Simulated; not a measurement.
Values for one crystal, relaxed and computed with PBEsol (plane waves, PAW); other levels are named.

Volume per atom: 15.15 Å³
Band gap: 2.92 eV (indirect)
Smallest direct gap on the standard path: 3.04 eV
Electron effective mass: 0.42, 0.70, 0.86 mₑ (principal values)
HSE06 gap on the PBEsol cell: 4.12 eV
Conduction-band minimum: off the standard path, at k = (0.367, 0.292, 0.000) in fractions of the reciprocal vectors
Pressure derivative B′: 5.9

Problem. Which compound is it?
(A) SnO2, rutile
(B) FeBiO3, Amm2 (Bi on 2b, Fe on 2a, O on 2b, O on 4d)
(C) TeO2, P2_12_12_1 (Te on 4a, O on 4a, O on 4a)
(D) SnO2, P4_2/nmc (Sn on 2a, O on 4d)

Solution. C, TeO2, P2_12_12_1 (Te on 4a, O on 4a, O on 4a)

The first step of the workflow began from a Materials Project structure, measured or hypothetical; the Crystallography Open Database files this formula in space group No. 19, but the cells were not matched. Its standing as an ambient phase is unchecked. The PBEsol relaxation kept the symmetry of its start; its stability against distortions is not shown here. Scalar-relativistic: spin–orbit coupling is off unless named, which matters more the heavier the elements.

Potentials: the earlier of the program's two PAW sets. The files were generated under PBE; for other functionals the program regenerates the frozen cores, and for LDA and PBEsol the local potential too.
